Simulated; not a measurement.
**AcRe in the NaTl-type structure**

Method: PBEsol, scalar-relativistic; no spin polarisation; PAW, 600 eV, 8×8×8 k-mesh, Gaussian smearing of 0.05 eV; PAW files: the program's generated set soft_2.

```xyz
4
Lattice="0.0000 3.7528 3.7528 3.7528 0.0000 3.7528 3.7528 3.7528 0.0000" Properties=species:S:1:pos:R:3 pbc="T T T"
Ac    5.6293    5.6293    5.6293
Ac    3.7528    3.7528    3.7528
Re    0.0000    0.0000    0.0000
Re    1.8764    1.8764    1.8764
```

The structure was built from a prototype; whether the compound forms in it isn't claimed.

At this volume the pressure is -11.8 GPa, so the search was stopped short, and this level's equilibrium lies at a smaller volume.

The cell has space group Fd-3m (read at 0.01 Å). In it the stress is -11.83, -11.83, -11.83, 0.00, 0.00, 0.00 GPa and the largest force component 0.000 eV/Å. Each change below starts from this cell, without further relaxation. Stress is in GPa, positive in compression, in the order xx, yy, zz, yz, xz, xy; energies are counted from the cell above and are free energies with the smearing's entropy, which match forces and stress in a metal.

Question: One atom was moved along a Cartesian axis, and these forces appeared. Which atom, and about how far?
```tsv
atom	Fx (eV/Å)	Fy	Fz
Ac1	0.000	0.196	0.000
Ac2	0.000	-0.302	0.000
Re3	0.000	-0.005	0.000
Re4	0.000	0.111	0.000
```

Answer: Atom 2 (Ac) is moved by 0.05 Å along y; the energy changes by 7.5 meV per cell.

Question: What stress follows from an engineering strain of -1 % in yz, atoms carried along?

Answer: -11.82, -11.82, -11.82, 0.17, 0.00, 0.00 GPa; the energy changes by 0.4 meV per cell.
```
atom  Fx (eV/Å)     Fy     Fz
 Ac1      0.078  0.000  0.000
 Ac2     -0.078  0.000  0.000
 Re3      0.088  0.000  0.000
 Re4     -0.088  0.000  0.000
```
The change of the stress over the strain gives a clamped-atom stiffness of about 17.2 GPa for this component.

These numbers lack spin–orbit coupling.

Time and hardware: 3 timed runs behind this (PBEsol single point; inputs of 4 atoms) took 18 to 22 s of wall time each, on 4 threads (processor not recorded). The program was a development build.
